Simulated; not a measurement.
Starting cell, KNbO$_{3}$ (cubic perovskite):

```
KNbO3
1.0
    3.99619     0.00000     0.00000
    0.00000     3.99619     0.00000
    0.00000     0.00000     3.99619
K Nb O
1 1 3
Direct
  0.00000   0.00000   0.00000
  0.50000   0.50000   0.50000
  0.00000   0.50000   0.50000
  0.50000   0.50000   0.00000
  0.50000   0.00000   0.50000
```

In each cell atom 5 (O, nearest neighbour Nb at 1.998 Å; its periodic images, 4.0 Å or more away, move with it) moves by s·(0.577, 0.577, 0.577) (along Cartesian [111]), the rest being held.

These are r2SCAN (plane waves to 500 eV, PAW, scalar-relativistic) values and carry that method's errors. k mesh 7×7×7 (Γ-centred), Fermi-Dirac smearing 0.05 eV. Energies are smeared free energies. KNbO3 is run without spin polarisation. KNbO3 was relaxed with its symmetry unable to fall. This is a high-temperature form of KNbO3. ΔE is measured from the undisplaced structure.

Q: What ΔE (meV/cell) does the calculation give at s (Å) = -0.160, -0.080, 0.080, 0.160, 0.200?

A: 
| s (Å) | ΔE (meV/cell) |
|---|---|
| -0.160 | 72.2 |
| -0.080 | 17.6 |
| 0.080 | 17.6 |
| 0.160 | 72.2 |
| 0.200 | 115.0 |

(For displaced atoms, the force is minus the slope of the energy, and its curvature is a force constant, which sets phonon frequencies.)
